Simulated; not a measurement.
ZrSiO₄:
```cif
data_O16Si4Zr4
_chemical_formula_sum 'Zr4 Si4 O16'
_space_group_name_H-M_alt 'I41/amd :1'
_space_group_IT_number 141
_space_group_name_Hall 'I 4bw 2bw -1bw'
_cell_length_a 6.62361
_cell_length_b 6.62361
_cell_length_c 5.98870
_cell_angle_alpha 90.000
_cell_angle_beta 90.000
_cell_angle_gamma 90.000
loop_
_atom_site_label
_atom_site_type_symbol
_atom_site_symmetry_multiplicity
_atom_site_Wyckoff_symbol
_atom_site_fract_x
_atom_site_fract_y
_atom_site_fract_z
_atom_site_occupancy
Zr1 Zr 4 a 0.00000 0.00000 0.00000 1
Si1 Si 4 b 0.00000 0.00000 0.50000 1
O1 O 16 h 0.31597 0.00000 0.07090 1
```
(The calculation used a cell of 12 atoms; values per cell refer to that cell.)

Relaxed at zero pressure with r²SCAN (plane waves, PAW).

### Question
The volume is raised by 6 % and shape and atoms relax at that volume. What pressure results, and how do the axes share the change?

### Answer
-11.1 GPa; a 2.4 %, b 2.4 %, c 1.0 %; the energy rises by 24 meV/atom.

### Question
The gap sampled on the k-mesh is 5.25 eV before. And after?

### Answer
4.89 eV.

### Question
Give the new structure.

### Answer

Space group I4₁/amd, origin choice 1 (No. 141); a = 6.786 Å, b = 6.786 Å, c = 6.048 Å, α = 90.00°, β = 90.00°, γ = 90.00°

```tsv
atom	site	symmetry	x	y	z
Zr	4a	-4m2	0.0000	0.0000	0.0000
Si	4b	-4m2	0.0000	0.0000	0.5000
O	16h	.m.	0.3189	0.0000	0.0696
```

The phase is kept; no other phase was compared at this pressure.

Space group I4_1/amd. Symmetry was held in the r²SCAN relaxation; of distortions, only those at the zone centre were tested, and only for the zero-pressure structure, not the expanded one. No spin polarisation was allowed. Scalar-relativistic: spin–orbit coupling is off unless named, which matters more the heavier the elements.

Potentials: the later of the program's two PAW sets.
